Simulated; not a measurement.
## LiVOF4: a ladder of calculations

Cell of run 1: a computed structure from the Materials Project (it need not be an observed phase).

Space group Cmc2_1 (No. 36); a = 3.6216, b = 10.2146, c = 10.2456 Å.

```
site  Wyckoff  site symmetry       x       y       z
  Li       4a            m..  0.5000  0.6165  0.4389
   V       4a            m..  0.5000  0.6902  0.7482
   O       4a            m..  0.5000  0.8009  0.2612
  F7       4a            m..  0.5000  0.8226  0.8836
  F8       4a            m..  0.5000  0.8076  0.6172
  F9       4a            m..  0.5000  0.5555  0.8684
 F10       4a            m..  0.5000  0.5643  0.6212
```

One atom of each set is listed; the run and its k-mesh use a cell of 14 atoms with edges of 5.42, 5.42, 10.25 Å.

All runs are DFT with the program (plane waves and PAW, scalar-relativistic unless spin–orbit coupling is named, Γ-centred meshes, Fermi–Dirac smearing where given) in this cell.

Run 1: PBE, gradients read without the response of the cores, atoms as given; 420 eV, 6×6×2 k-points, smearing 0.02 eV.
Run 2: r2SCAN, gradients read without the response of the cores, atoms as given; 500 eV, 6×6×2 k-points, smearing 0.02 eV.
Run 3: PBE, gradients read without the response of the cores, atoms as given; 300 eV, 6×6×2 k-points, smearing 0.02 eV; this cutoff lies below the one recommended for these PAW files.

```csv
run,F8 V_zz (η),F9 V_zz (η),F10 V_zz (η)
1,6.93 (0.60),8.25 (0.46),8.45 (0.14)
2,7.55 (0.56),8.67 (0.44),8.99 (0.13)
3,?,?,?
```

V_zz in 10²¹ V/m²; 3 of the 7 sets of like atoms are followed.

Task: Estimate the row of run 3.

Result: F8: 6.51 (0.60); F9: 7.71 (0.48); F10: 7.93 (0.14). It lies nearest to run 1, from whose tensors on these sites it differs by 0.54 at most (largest principal value of the difference, on F9). Taken one at a time, the functional (r2SCAN with its higher cutoff) moves the tensors on these sites by up to 0.64 (largest principal value of the change, on F8), the cutoff by 0.54 (F9).

In runs 1, 2, 3 the atoms aren't at the calculated equilibrium (largest force 0.51, 0.96, 0.66 eV/Å). The cell isn't the equilibrium one in run 2 (calculated pressure -6 GPa), and the entry's cell may itself be off.

Run times: 3 timed runs behind this (inputs of 14 atoms) needed 13 to 39 s of wall time each, on one thread of Intel Xeon 6975P-C (Granite Rapids). Launch command: `dft run input.yaml --threads 1 --pin off --max-ram 3072MiB --backend cpu --events-out ev --progress --plain --runs-dir out`. The hosts were shared, so the times are rough. The program was a development build.
